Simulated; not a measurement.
Values for one crystal, relaxed and computed with plane-wave PAW PBEsol; other levels are named.

- Volume per atom: 18.07 Å³
- Electronic character: metallic (no gap)
- Pressure derivative B′: 4.9
- Hill bulk and shear moduli: 128 and 82.3 GPa
- Poisson's ratio: 0.23
- Zone-centre stability: no imaginary mode at Γ
- Density of states at the Fermi level: 0.26 states/eV per atom (mean over ±0.08 eV)

Problem. Which compound is it?
(A) Fe3C, P6_322 (Fe on 6g, C on 2c)
(B) Zr2TlC, P6_3/mmc (Zr on 4f, Tl on 2c, C on 2a)
(C) AlCr2C, P6_3/mmc (Al on 2d, Cr on 4f, C on 2a)
(D) Y2C, anti-CdI2 type

Solution. B, Zr2TlC, P6_3/mmc (Zr on 4f, Tl on 2c, C on 2a)

The first step of the workflow began from a Materials Project structure, measured or hypothetical; the Crystallography Open Database copy checked does not list it. Whether it is the stable phase at ambient conditions was not checked. The cell was relaxed with PBEsol under the symmetry of its start. No spin polarisation was allowed. As this level gives no gap, shear constants depend on the k-mesh and smearing (Fermi–Dirac, 0.1 eV here). Spin–orbit coupling is left out wherever it is not named.

Potentials: the earlier of the program's two PAW sets. The files were generated under PBE; for other functionals the program regenerates the frozen cores, and for LDA and PBEsol the local potential too.
